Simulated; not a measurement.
The end point of a relaxation of BeCo. Level of theory: PBEsol (plane waves to 420 eV, PAW, scalar-relativistic).

```
CELL_PARAMETERS angstrom
      2.56586     0.00000     0.00000
      0.00000     2.56586     0.00000
      0.00000     0.00000     2.56586
ATOMIC_POSITIONS crystal
  Be 0.00000 0.00000 0.00000
  Co 0.50000 0.50000 0.50000
```

Find the space group and the Wyckoff positions (tolerance 0.01 Å).

Space group Pm-3m (No. 221); a = b = c = 2.5659 Å, α = β = γ = 90.00°

| atom | site | symmetry | x | y | z |
|---|---|---|---|---|---|
| Be | 1a | m-3m | 0.0000 | 0.0000 | 0.0000 |
| Co | 1b | m-3m | 0.5000 | 0.5000 | 0.5000 |

This is the CsCl type.

Give the shortest distances between elements (the closest pairs, up to four, under 3.6 Å).

Be–Co 2.22 Å; Be–Be 2.57 Å; Co–Co 2.57 Å.

```yaml
volume_per_atom: 8.45 Å³
density: 6.68 g/cm³
band_gap: zero (metallic)
Density of states at the Fermi level: about 0.88 states/eV/atom (0.05 eV Fermi–Dirac broadening, 18×18×18 k-mesh)
magnetic_moment: net 0.18 μB/atom, ferromagnetic
```

Spin state reached: ferromagnetic (net 0.18 μB/atom), from parallel starting moments; other spin orders were not run from this start.

The run could not lose the symmetry of its start; a randomly shaken copy of 4 atoms returns to this structure.
